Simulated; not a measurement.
MgSe:
```
MgSe
1.0
    0.00000     2.99755     2.99755
    2.99755     0.00000     2.99755
    2.99755     2.99755     0.00000
Se Mg
1 1
Direct
  0.75000   0.75000   0.75000
  0.00000   0.00000   0.00000
```

Relaxed with PBE. Special points in fractions of this cell's reciprocal vectors: Γ (0.000, 0.000, 0.000); X (0.500, 0.000, 0.500); U (0.625, 0.250, 0.625); K (0.375, 0.375, 0.750); L (0.500, 0.500, 0.500); W (0.500, 0.250, 0.750).

List the band energies nearest the valence-band maximum at these points for PBE with spin–orbit coupling in a plane-wave PAW code.

In eV from the valence-band maximum; about four levels below and three above (degenerate sets whole), none deeper than 8.9 eV; points with the same levels are listed once.

```
k                    below                          above
-  -----------------------  -----------------------------
Γ      0.00 0.00 0.00 0.00            2.42 2.42 6.94 6.94
X  -1.29 -1.29 -1.10 -1.10            3.34 3.34 4.74 4.74
U  -2.05 -1.93 -0.97 -0.96                 4.18 4.19 6.15
L  -0.60 -0.60 -0.36 -0.36  4.03 4.03 6.78 6.78 6.79 6.79
W  -2.05 -1.85 -1.46 -1.44                 5.07 5.07 6.81
```

Space group F-43m (zinc blende). The cell is a constructed one: a structure type filled with these elements; the Crystallography Open Database copy checked does not list it. COD files the formula under space group No. 225, so this cell is another polymorph or a model. Whether it is the stable phase at ambient conditions was not checked. The cell was relaxed with PBE under the symmetry of its start; phonons on a q-mesh show no instability.

Potentials: the later of the program's two PAW sets.
